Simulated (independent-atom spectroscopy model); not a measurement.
**X-ray reflectivity of CuO / LiF / BaTiO₃ / Si**

Simulated: specular X-ray reflectivity by Parratt recursion with Névot-Croce roughness and Henke factors; no beam divergence or background; θ is the grazing angle of incidence, not 2θ. Photon energy 6930.3 eV; layers from the top.

```tsv
layer	density (g/cm³)	thickness (nm)	roughness of its top (nm)
CuO	5.61	11.7	0.52
LiF	2.48	5.48	0.57
BaTiO₃	5.9	10.2	0.99
Si	2.33	substrate	0.75
```

| θ (°) | log₁₀ R |
| --- | --- |
| 0.09 | -0.01 |
| 0.13 | -0.01 |
| 0.17 | -0.01 |
| 0.21 | -0.01 |
| 0.25 | -0.02 |
| 0.29 | -0.03 |
| 0.33 | -0.08 |
| 0.37 | -0.57 |
| 0.41 | -0.44 |
| 0.45 | -0.42 |
| 0.49 | -0.73 |
| 0.53 | -1.60 |
| 0.57 | -3.13 |
| 0.61 | -2.18 |
| 0.65 | -2.03 |
| 0.69 | -1.74 |
| 0.73 | -1.65 |
| 0.77 | -1.82 |
| 0.81 | -2.35 |
| 0.85 | -3.50 |
| 0.89 | -2.88 |
| 0.93 | -2.73 |
| 0.97 | -3.10 |
| 1.01 | -3.62 |
| 1.05 | -3.07 |
| 1.09 | -2.89 |
| 1.13 | -3.02 |
| 1.17 | -3.24 |
| 1.21 | -3.19 |
| 1.25 | -3.09 |
| 1.29 | -3.21 |
| 1.33 | -3.71 |
| 1.37 | -6.33 |
| 1.41 | -4.01 |
| 1.45 | -3.66 |
| 1.49 | -3.67 |
| 1.53 | -3.78 |
| 1.57 | -3.76 |
| 1.61 | -3.71 |
| 1.65 | -3.82 |
| 1.69 | -4.20 |
| 1.73 | -4.99 |
| 1.77 | -4.90 |
| 1.81 | -4.56 |
| 1.85 | -4.62 |
| 1.89 | -4.78 |
| 1.93 | -4.59 |
| 1.97 | -4.39 |
| 2.01 | -4.37 |
| 2.05 | -4.54 |
| 2.09 | -4.83 |
| 2.13 | -5.05 |
| 2.17 | -5.14 |
| 2.21 | -5.37 |
| 2.25 | -5.82 |
| 2.29 | -5.55 |
| 2.33 | -5.16 |
| 2.37 | -5.03 |
| 2.41 | -5.09 |
| 2.45 | -5.23 |

The reflectivity stays below one half from 0.37° on. Away from its ends the grid shows 10 minima deeper than 0.02 in log₁₀ R, and log₁₀ R is -5.2 at 2.45°.
